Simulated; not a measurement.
# RaGa in the CrB-type structure

Method: PBE, scalar-relativistic; no spin polarisation; PAW, 600 eV, Γ-centred 8×8×8 mesh, 0.05 eV Gaussian smearing; PAW files: the program's generated set soft_2.

```xyz
4
Lattice="2.6539 -6.3255 0.0000 2.6539 6.3255 0.0000 0.0000 0.0000 4.5885" Properties=species:S:1:pos:R:3 pbc="T T T"
Ra    2.6539   -4.4980    1.1471
Ra    2.6539    4.4980    3.4414
Ga    2.6539   -0.6695    1.1471
Ga    2.6539    0.6695    3.4414
```

This is a trial structure made by placing the elements on a prototype's sites, so it needn't be the stable form.

The cell is relaxed to zero pressure at this level.

The cell has space group Cmcm (read at 0.01 Å). In it the stress is -0.03, 0.01, -0.02, 0.00, 0.00, 0.00 GPa and the largest force component 0.007 eV/Å. Each change below starts from this cell, without further relaxation. Stress is in GPa, positive in compression, in the order xx, yy, zz, yz, xz, xy; energies are counted from the cell above and are free energies with the smearing's entropy, which match forces and stress in a metal.

Task: What happens when atom 3 (Ga) is moved by 0.08 Å along z?

Result: The energy changes by 10.6 meV per cell, and the force on it along the shift is -0.267 eV/Å (−F/u = 3.33 eV/Å²). Stress: -0.02, 0.05, 0.07, 0.21, 0.00, 0.00.
```tsv
atom	Fx (eV/Å)	Fy	Fz
Ra1	0.000	-0.006	-0.039
Ra2	0.000	0.003	0.095
Ga3	0.000	-0.019	-0.267
Ga4	0.000	0.022	0.211
```

Task: What happens when atom 2 (Ra) is moved by 0.02 Å along y?

Result: The energy changes by 0.3 meV per cell, and the force on it along the shift is -0.0325 eV/Å (−F/u = 1.63 eV/Å²). Stress: 0.01, 0.05, 0.02, 0.00, 0.00, 0.00.
```tsv
atom	Fx (eV/Å)	Fy	Fz
Ra1	0.000	0.016	0.000
Ra2	0.000	-0.033	0.000
Ga3	0.000	0.011	0.000
Ga4	0.000	0.006	0.000
```

Task: What stress follows from an engineering strain of -2 % in xz, atoms carried along?

Result: -0.02, 0.02, -0.01, 0.00, 0.20, 0.00 GPa; the energy changes by 1.9 meV per cell.
The change of the stress over the strain gives a clamped-atom stiffness of about 9.9 GPa for this component.
In a harmonic crystal the energy would rise by V(½Cε² − σ₀ε), with σ₀ the stress of the unstrained cell, = 1.9 meV, which matches.

Task: A single strain component, atoms carried along, gave the stress -0.62, -0.44, -0.20, 0.00, 0.00, 0.00. Which component, and about how large?

Result: An engineering strain of 2 % in xx; the energy changes by 6.2 meV per cell.

Task: All atoms and the cell are disturbed at random:
```xyz
4
Lattice="2.6671 -6.3497 -0.0093 2.7022 6.3644 -0.0045 -0.0119 0.0017 4.5505" Properties=species:S:1:pos:R:3 pbc="T T T"
Ra    2.6691   -4.4984    1.0711
Ra    2.7012    4.5269    3.5063
Ga    2.6817   -0.6181    1.1636
Ga    2.6628    0.6224    3.3325
```
Give the energy change, the stress and the forces.

Result: 35.0 meV per cell; stress -0.24, -0.08, 0.47, 0.50, 0.05, -0.06 GPa.
```
atom  Fx (eV/Å)      Fy      Fz
 Ra1      0.002  -0.040   0.030
 Ra2     -0.038   0.019  -0.082
 Ga3      0.013  -0.228  -0.328
 Ga4      0.023   0.250   0.380
```

Task: All atoms and the cell are disturbed at random:
```
CELL_PARAMETERS angstrom
2.63525 -6.26203 0.06372
2.66847 6.27597 -0.06827
-0.00393 -0.04787 4.54132
ATOMIC_POSITIONS crystal
Ra 0.84505 0.13645 0.25896
Ra 0.13977 0.85663 0.73751
Ga 0.58183 0.46274 0.27664
Ga 0.43334 0.54418 0.72689
```
Give the energy change, the stress and the forces.

Result: 131.0 meV per cell; stress 0.37, 0.83, 1.11, 0.64, -0.02, -0.08 GPa.
| atom | Fx (eV/Å) | Fy | Fz |
| --- | --- | --- | --- |
| Ra1 | 0.143 | 0.012 | -0.252 |
| Ra2 | 0.028 | -0.112 | 0.296 |
| Ga3 | -0.173 | -0.027 | -0.709 |
| Ga4 | 0.003 | 0.127 | 0.665 |

No spin–orbit coupling, a notable omission for heavy elements.

Cost: 7 timed runs behind this (PBE single point; inputs of 4 atoms) needed 17 to 93 s of wall time each (median 37 s), on 2 threads (processor not recorded). The program was a development build.
